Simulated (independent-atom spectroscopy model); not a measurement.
Lu₂Fe₁₇C₃: electron backscattering and penetration

Material: Lu₂Fe₁₇C₃, density 8.397 g/cm³ (from a DFT-relaxed cell). Monte Carlo simulation with 6000 electron tracks, free-atom Dirac elastic cross sections and the Joy-Luo stopping power; no straggling, secondaries or channelling.

Beam tilt 70° from the normal.

| beam (keV) | backscatter coefficient | mean exit energy / beam energy | depth holding 99 % of tracks (nm) | median deposition depth (nm) | radius holding 90 % of exits (nm) |
| --- | --- | --- | --- | --- | --- |
| 7 | 0.59 | 0.80 | 170 | 41 | 110 |
| 10 | 0.58 | 0.81 | 300 | 76 | 190 |
| 50 | 0.62 | 0.83 | 4400 | 1200 | 2500 |

Run: 1.1 s of CPU time on 1 thread of Intel(R) Xeon(R) Processor @ 2.60GHz (shared host), peak memory 0.87 GiB.
